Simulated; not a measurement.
**ThAs in the rocksalt structure**

**What was measured.** A cell as deposited of cubic ThAs (space group Fm-3m), temperature not stated, from the Crystallography Open Database (1963), has a = 5.972 Å and 26.62 Å³/atom.

Computed with an electronic-structure code (plane waves, PAW, 420 eV cutoff): PBEsol, scalar-relativistic, no spin polarisation, 10×10×10 k-mesh, Gaussian smearing of 0.05 eV. The datasets are the program's generated set soft_2.

```xyz
2
Lattice="0.0000 2.9719 2.9719 2.9719 0.0000 2.9719 2.9719 2.9719 0.0000" Properties=species:S:1:pos:R:3 pbc="T T T"
Th    2.9719    2.9719    2.9719
As    0.0000    0.0000    0.0000
```

The start was a prototype's sites filled with these elements; the Crystallography Open Database holds the compound in this structure.

The cell above was scaled in volume, its shape and atoms being fixed by the lattice's symmetry. Energies are counted from the cell above.

Cell and atoms are those of this level's equilibrium.

```csv
V (Å³/atom),ΔE (meV/atom),P (GPa)
25.20,15.4,4.9
25.72,?,?
26.25,0.0,0.0
26.77,3.4,-2.0
27.30,13.2,-3.9
```

Problem. Fill in the withheld row.

Solution. ΔE (meV/atom): 3.7, P (GPa): 2.3.

Problem. What do the points give for the equilibrium volume, the bulk modulus and its pressure derivative (third-order Birch–Murnaghan)?

Solution. V0 = 26.25 Å³/atom, B0 = 109 GPa, B0′ = 4.4.

B0·V0 = 108.8 GPa × 26.25 Å³ = 17.82 eV/atom sets the scale: near the minimum ΔE ≈ ½ B0 V0 x², with x = V/V0 − 1, and a pressure of 1.1 GPa squeezes the volume by about 1 %. At the ends of the curve: x = −4.0 % predicts 14.3 meV/atom and the run gives 15.4; x = +4.0 % predicts 14.2 meV/atom and the run gives 13.2. Compression costs more and expansion less than the parabola says, since the crystal stiffens as it shrinks; B0′ measures that.

**Comparison.** The computed cell (5.944 Å, 26.25 Å³/atom) differs from the database's by −1.4 % in volume, about −0.5 % in length. PBEsol was built to cure PBE's overestimate of volumes, and the static lattice lacks thermal expansion.

Scalar-relativistic only: spin–orbit splittings of the heavy atoms' levels are missing. The cell is a metal with an odd number of electrons, and spin polarisation wasn't tried.

Timing: 5 of the runs behind this (PBEsol single point; inputs of 2 atoms) needed 0.92 to 2.9 s of wall time each (median 1.2 s), on 4 threads (processor not recorded). The program was a development build.
